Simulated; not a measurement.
## Two-dimensional Y$_{2}$CF$_{2}$, first-principles data

Y$_{2}$CF$_{2}$:
```yaml
crystal:
  lattice:
    - [3.57388, 0.00000, 0.00000]
    - [-1.78694, 3.09507, 0.00000]
    - [0.00000, 0.00000, 36.00000]
  atoms:
    - { symbol: F, position: [0.33333, 0.66667, 0.42934] }
    - { symbol: Y, position: [0.66667, 0.33333, 0.46188] }
    - { symbol: C, position: [0.00000, 0.00000, 0.50000] }
    - { symbol: Y, position: [0.33333, 0.66667, 0.53812] }
    - { symbol: F, position: [0.66667, 0.33333, 0.57066] }
```
The layer is periodic in x and y and isolated along z.

Method: PBE (plane waves, PAW). Lattice and atoms are relaxed at this level; other levels are named.

### Structure

| Item | Value |
|---|---|
| In-plane lattice | a = 3.574 Å |
| Distance between the outermost nuclei | 5.09 Å |

### Electronic structure

| Property | Result |
|---|---|
| Band gap | 1.14 eV (indirect) |
| Valence-band maximum | at Γ |
| Conduction-band minimum | at M (masses below: the valley at fractional k = (0, 1/2, 0), where y points along Γ–M) |
| Ionisation potential (Kohn–Sham) | 4.27 eV |
| Electron affinity (Kohn–Sham) | 3.13 eV |
| Electron effective mass, in the valley at M | 0.26 along x, 1.2 along y (mₑ) |
| Hole effective mass, in the valley at Γ | band 1: 3.8 mₑ; band 2: 0.45 mₑ |
| Electron effective mass with spin–orbit coupling, in the valley at M | 0.26 along x, 1.2 along y (mₑ) |
| Hole effective mass with spin–orbit coupling, in the valley at Γ | 0.87 mₑ |
| Gap with spin–orbit coupling | 1.14 eV |

Space group P-3m1 (M2XT2 MXene (fcc sites)-type). The layer was typed in or built on a layer type; whether it exists free-standing was not checked. The cell was relaxed with PBE under the symmetry of its start; whether a distortion lowers the energy is not shown. The run is not spin-polarised. Spin–orbit coupling is left out wherever it is not named.

Potentials: the later of the program's two PAW sets.
